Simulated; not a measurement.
**Calculated with an electronic-structure code: KCrO3, relaxation**

The command:

```bash
dft run input.yaml --threads 2 --pin off --max-ram 4096MiB --backend cpu --events-out ev --progress --plain --runs-dir out
```

input.yaml:

```yaml
crystal:
  lattice:
    - [0.0, 3.81185166, 3.81185166]
    - [3.81185166, 0.0, 3.81185166]
    - [3.81185166, 3.81185166, 0.0]
  atoms:
    - { symbol: Cr, position: [0.0, 0.0, 0.0], spin: 1.0 }
    - { symbol: Cr, position: [0.5, 0.5, 0.5], spin: -1.0 }
    - { symbol: O, position: [0.75, 0.25, 0.25] }
    - { symbol: O, position: [0.25, 0.75, 0.75] }
    - { symbol: O, position: [0.25, 0.75, 0.25] }
    - { symbol: O, position: [0.75, 0.25, 0.75] }
    - { symbol: O, position: [0.25, 0.25, 0.75] }
    - { symbol: O, position: [0.75, 0.75, 0.25] }
    - { symbol: K, position: [0.25, 0.25, 0.25] }
    - { symbol: K, position: [0.75, 0.75, 0.75] }
  symmetry: { detect: false, time_reversal: true }
kpoints:
  mp_grid: { grid: [5, 5, 5], shift: [0, 0, 0] }
magnetization:
  spin_polarized: true
scf:
  occupations: { method: gaussian, width: 0.0282 }
  lower_state_search: "off"
hamiltonian:
  pseudopotentials: { kind: paw }
  xc: pbe
  hubbard:
    projectors: all-electron-ortho-atomic
    sites: [{ species: Cr, l: d, u_eff: 6.97 }]
basis:
  ecutwfc: 420
  fft_grid_basis: typed
relax:
  max_steps: 40
  cell: { p_target: 0.0 }
output:
  forces: true
  stress: true
  eigenvalues: true
  bader: true
  populations: true
  elf: true
  write_potential: true
  volumetric_format: npy
  dos:
    e_range: [-12, 8]
    de: 0.05
    projected: { site_lists: { Cr: [Cr], K: [K], O: [O] } }
  write_density: true
checkpoint:
  read: saved_state
```

Origin of the cell: a known structure type with other elements, at an estimated volume, so it need not be a known compound.

The saved state is a converged single point of the same cell, with its larger moments on Cr1 down, Cr2 down, O3 up, O4 up, O5 up, O6 up, O7 up, O8 up.

The program first moved the atoms by about 0.01 Å at random, to leave a saddle point that the symmetry would hold.

Steps («new basis» is an SCF on plane waves selected anew at the same cell):

```tsv
step	ΔF (meV/atom)	max force component (eV/Å)	P (GPa)	volume (Å³)	SCF iterations	step was
1	0.0	0.183	14.34	110.77	13	accepted
2	-38.9	0.149	6.31	117.29	15	accepted
3	-48.8	0.089	0.67	123.03	14	accepted
4	-48.9	0.002	0.01	123.80	10	accepted
5	-58.9	0.002	1.30	123.80	14	new basis
6	-59.0	0.003	0.18	125.42	8	accepted
7	-58.9	0.001	0.01	125.68	8	accepted
8	-59.7	0.001	0.04	125.68	12	new basis
```

The starting structure.

Space group Pm-3m (No. 221); the run's cell has a = 5.391 Å, b = 5.391 Å, c = 5.391 Å, α = 60.00°, β = 60.00°, γ = 60.00°. Shortest distances: Cr–O 1.91 Å, O–O 2.70 Å, K–O 2.70 Å, Cr–K 3.30 Å.

After:

Space group Pm-3m (No. 221); the run's cell has a = 5.622 Å, b = 5.622 Å, c = 5.622 Å, α = 60.00°, β = 60.00°, γ = 60.00°. Shortest distances: Cr–O 1.99 Å, K–O 2.81 Å, O–O 2.81 Å, Cr–K 3.44 Å.

```xyz
10
Lattice="0.0000 3.9757 3.9757 3.9757 0.0000 3.9757 3.9757 3.9757 0.0000" Properties=species:S:1:pos:R:3 pbc="T T T"
Cr   -0.0009    0.0038    0.0027
Cr    3.9748    3.9795    3.9784
O     1.9870    3.9794    3.9784
O     5.9626    3.9794    3.9784
O     3.9748    1.9916    3.9784
O     3.9748    5.9673    3.9783
O     3.9748    3.9794    1.9905
O     3.9748    3.9795    5.9662
K     1.9869    1.9916    1.9905
K     5.9626    5.9673    5.9662
```

- Free energy lowered by: 59.7 meV/atom
- Volume change: 13.46 %
- Final pressure: 0.04 GPa
- Relaxation steps listed: 8
- Gap on the mesh: none (metal)
- Site moments at the end (small spheres, which read low): Cr1 -2.4, Cr2 -2.4, O3 +0.6, O4 +0.6, O5 +0.6, O6 +0.6, O7 +0.6, O8 +0.6 μB


It ran for 8.7 min on 2 threads of Arm Neoverse V2 (shared host), peak memory 0.99 GiB, from a saved density.
